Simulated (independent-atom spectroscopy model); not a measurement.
## La₄Cu₄SeS₃O₄: X-ray fluorescence

Material: La₄Cu₄SeS₃O₄, density 6.292 g/cm³ (from a DFT-relaxed cell). Simulated primary fluorescence of a thick homogeneous sample (Sherman equation, xraylib cascade cross sections); no secondary enhancement or detector response. Only a fixed set of main lines is modelled (Kα, Kβ; from Sc Lℓ, Lη, Lα, Lβ1-4,6,15, Lγ1-3; from Gd Mα and Mβ, which are rough), and Siegbahn partners within 80 eV are merged at their weighted mean. Lines under 1 keV or 0.3 % are left out.

Conditions: 17.479 keV photons, incidence 45°, take-off 45° from the surface.

```csv
energy (keV),assignment,relative intensity,depth (μm)
4.121,La Lℓ,0.46,2.6
4.649,"La Lα1,2",15.6,3.4
5.042,La Lβ1,10.9,4.1
5.062,La Lβ4,2.4,4.1
5.143,La Lβ3,3.9,4.3
5.384,"La Lβ2,15",3.5,4.7
5.792,La Lγ1,1.3,3.0
6.069,"La Lγ2,3",0.92,2.6
8.041,"Cu Kα1,2",100.0,4.4
8.905,"Cu Kβ1,3",16.7,5.5
11.208,"Se Kα1,2",86.7,6.9
12.494,"Se Kβ1,3",16.0,8.4
12.652,Se Kβ2,0.90,8.6
```

The depth is the 1/e sampling depth of each line in this geometry.

No peak is listed for S, O: its lines are not excited, lie outside the range or fall under the cut.
